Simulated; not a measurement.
Mo$_{2}$CTe$_{2}$:
```yaml
crystal:
  lattice:
    - [3.27106, 0.00000, 0.00000]
    - [-1.63553, 2.83282, 0.00000]
    - [0.00000, 0.00000, 39.00000]
  atoms:
    - { symbol: Te, position: [0.00000, 0.00000, 0.41813] }
    - { symbol: Mo, position: [0.66667, 0.33333, 0.47076] }
    - { symbol: C, position: [0.00000, 0.00000, 0.50000] }
    - { symbol: Mo, position: [0.33333, 0.66667, 0.52924] }
    - { symbol: Te, position: [0.00000, 0.00000, 0.58187] }
```
Free-standing layer in the xy plane with vacuum along z and no interaction between images.

Relaxed with PBE. Special points in fractions of this cell's reciprocal vectors: Γ (0.000, 0.000, 0.000); M (0.500, 0.000, 0.000); K (0.333, 0.333, 0.000).

List the band energies nearest the Fermi level at these points for plane-wave PAW PBE.

In eV from the Fermi level; about four levels below and three above (degenerate sets whole), none deeper than 8.9 eV; points with the same levels are listed once.

```tsv
k	below	above
Γ	-0.59 -0.59 -0.34 -0.34	2.24 2.95 3.08 3.08
M	-2.67 -2.59 -1.53 -0.87	0.58 0.99 1.05 1.06
K	-3.57 -2.30 -1.43 -1.43	0.63 0.63 1.56
```

Space group P-3m1 (M2XT2 MXene (hcp sites)-type). The layer was typed in or built on a layer type; whether it exists free-standing was not checked. The cell was relaxed with PBE under the symmetry of its start; whether a distortion lowers the energy is not shown. The run is not spin-polarised. Scalar-relativistic: spin–orbit coupling is off unless named, which matters more the heavier the elements.

Potentials: the later of the program's two PAW sets.
